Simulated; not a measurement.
MgCl$_{2}$:
```cif
data_Cl2Mg
_chemical_formula_sum 'Mg1 Cl2'
_space_group_name_H-M_alt 'P 1'
_space_group_IT_number 1
_cell_length_a 7.10584
_cell_length_b 7.10584
_cell_length_c 7.10584
_cell_angle_alpha 29.977
_cell_angle_beta 29.977
_cell_angle_gamma 29.977
loop_
_space_group_symop_operation_xyz
  'x, y, z'
loop_
_atom_site_label
_atom_site_type_symbol
_atom_site_fract_x
_atom_site_fract_y
_atom_site_fract_z
_atom_site_occupancy
Mg1 Mg 0.00000 0.00000 0.00000 1
Cl1 Cl 0.26588 0.26588 0.26588 1
Cl2 Cl 0.73412 0.73412 0.73412 1
```

This is the PBE-relaxed structure.

Task: All from PBE in a plane-wave PAW code, unless another level is named. Predict the smallest direct gap on the standard path.

Result: 5.70 eV.

Task: Next, the band gap?

Result: 5.66 eV (indirect).

Task: Next, the formation energy from the elements (no fitted shifts)?

Result: -1.87 eV/atom.

Task: Predict the conduction-band minimum.

Result: at Γ.

Space group R-3m. The workflow started from a Materials Project entry (that database holds measured and hypothetical structures alike); the Crystallography Open Database files this formula in space group No. 166, but the cells were not matched. Its standing as an ambient phase is unchecked. The PBE relaxation kept the symmetry of its start; whether a distortion lowers the energy is not shown. The volume lies over 15 % above that of the usual cell of this phase: another minimum, or an error of the functional. A crystal of weakly bound layers computed without a dispersion correction: the cell and the soft elastic constants depend strongly on that. The references are the lowest solids computed at this level, not always the standard phases (solids in place of the gases).

Potentials: the later of the program's two PAW sets.
